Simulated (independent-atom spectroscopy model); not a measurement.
## X-ray reflectivity of La₂O₃ / TaN / GaAs / SiC

Calculated: specular X-ray reflectivity by Parratt recursion with Névot-Croce roughness and Henke factors; no beam divergence or background; θ is the grazing angle of incidence, not 2θ. Photon energy 6930.3 eV; layers from the top.

| layer | density (g/cm³) | thickness (nm) | roughness of its top (nm) |
| --- | --- | --- | --- |
| La₂O₃ | 6.38 | 2.28 | 0.47 |
| TaN | 13.78 | 30.6 | 0.38 |
| GaAs | 4.75 | 2 | 0.67 |
| SiC | 3.21 | substrate | 0.67 |

(θ (°), log₁₀ R): (0.080, -0.02), (0.110, -0.03), (0.140, -0.04), (0.170, -0.05), (0.200, -0.06), (0.230, -0.07), (0.260, -0.08), (0.290, -0.09), (0.320, -0.10), (0.350, -0.11), (0.380, -0.13), (0.410, -0.15), (0.440, -0.17), (0.470, -0.20), (0.500, -0.25), (0.530, -0.35), (0.560, -0.59), (0.590, -0.83), (0.620, -1.15), (0.650, -1.44), (0.680, -1.35), (0.710, -1.73), (0.740, -2.24), (0.770, -1.88), (0.800, -1.93), (0.830, -2.52), (0.860, -3.14), (0.890, -2.47), (0.920, -2.43), (0.950, -2.86), (0.980, -4.58), (1.010, -3.40), (1.040, -3.03), (1.070, -3.10), (1.100, -3.39), (1.130, -3.87), (1.160, -4.19), (1.190, -3.75), (1.220, -3.41), (1.250, -3.35), (1.280, -3.62), (1.310, -4.71), (1.340, -4.10), (1.370, -3.46), (1.400, -3.32), (1.430, -3.52), (1.460, -4.13), (1.490, -4.03), (1.520, -3.50), (1.550, -3.36)

The reflectivity stays below one half from 0.53° on. Away from its ends the grid shows 7 minima deeper than 0.02 in log₁₀ R, and log₁₀ R is -3.4 at 1.55°.
